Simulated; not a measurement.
## How far is this LaHfO from the hull?

Theory: DFT PBE, scalar-relativistic, plane waves, PAW. All cells share a 420 eV cutoff and Γ-centred k meshes spaced at most about 0.3 Å⁻¹ (about 0.25 or finer for metals, 2π included). No spin polarisation.

The zero of energy is the elements' standard structures at the same level (O₂ as a molecule); no fitted shifts are applied.

All energies are static (0 K, no zero-point motion). Spin–orbit coupling, which can matter for Hf, is left out. In LaHfO P-6m2 an odd number of electrons in the primitive cell allows no gap without spin; a larger cell or a magnetic state could open one. A magnetic state wasn't ruled out in cells without spin, among them LaHfO P-6m2.

The competitors are the elements and 5 reference phases of this chemical system (from databases or known types: HfO2, La2Hf2O7, La2O3, LaO, LaO2), relaxed at the same level; other known phases may be missing.

The candidate was reached from: SrSiNi type (P-6m2).

```cif
data_structure
_symmetry_space_group_name_H-M 'P-6m2'
_symmetry_Int_Tables_number 187
_cell_length_a 3.5620
_cell_length_b 3.5620
_cell_length_c 6.3562
_cell_angle_alpha 90.000
_cell_angle_beta 90.000
_cell_angle_gamma 120.000
_cell_volume 69.84
loop_
_atom_site_label
_atom_site_type_symbol
_atom_site_symmetry_multiplicity
_atom_site_Wyckoff_symbol
_atom_site_fract_x
_atom_site_fract_y
_atom_site_fract_z
_atom_site_occupancy
La1 La 1 a 0.00000 0.00000 0.00000 1
Hf1 Hf 1 d 0.33333 0.66667 0.50000 1
O1 O 1 f 0.66667 0.33333 0.50000 1
```

Q: Into what would it decompose?

A: Its formation energy is -1.296 eV/atom. The lowest competing mixture at this composition is this:

| phase | space group | source | share of atoms | ΔE_f (eV/atom) |
| --- | --- | --- | --- | --- |
| La | - | element | 0.1111 | 0.000 |
| Hf | - | element | 0.3333 | -0.0012 |
| La2O3 | Ia-3 (No. 206) | COD | 0.5556 | -3.419 |

The lowest database cell of Hf (-0.0012) lies slightly below the reference, hence the non-zero entry.

The mixture lies at -1.900 eV/atom, and the candidate lies 0.60 eV/atom above it. The candidate matches no cell in the subsets of the Crystallography Open Database and the Materials Project at hand. A phase this far over the hull is unlikely to be made.
